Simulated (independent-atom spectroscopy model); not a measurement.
**CuH₃NCl: microprobe k-ratios**

Material: CuH₃NCl, density 2.642 g/cm³ (from a DFT-relaxed cell). k-ratios are calculated against notional pure-element standards by Monte Carlo with 8000 tracks; absorption is included, secondary fluorescence is not, and H to Be give no line. Absorption of lines under 1 keV comes from tables that are poor there, so their k-ratios are uncertain by tens of per cent; lines near an edge of the matrix are ill-defined too.

Beam 20 keV at normal incidence, take-off angle 52.5°.

| line | mass share (%) | k-ratio | k / mass fraction | escaping fraction | mean depth (nm) |
| --- | --- | --- | --- | --- | --- |
| Cu Kα | 54.8 | 0.485 | 0.89 | 0.98 | 790 |
| N Kα | 12.1 | 0.0248 | 0.21 | 0.09 | 1200 |
| Cl Kα | 30.6 | 0.258 | 0.84 | 0.80 | 1000 |

Run: 0.94 s of CPU time on 1 thread of Intel(R) Xeon(R) Processor @ 2.60GHz (shared host), peak memory 0.87 GiB. The time includes the standards where they had not yet been cached.
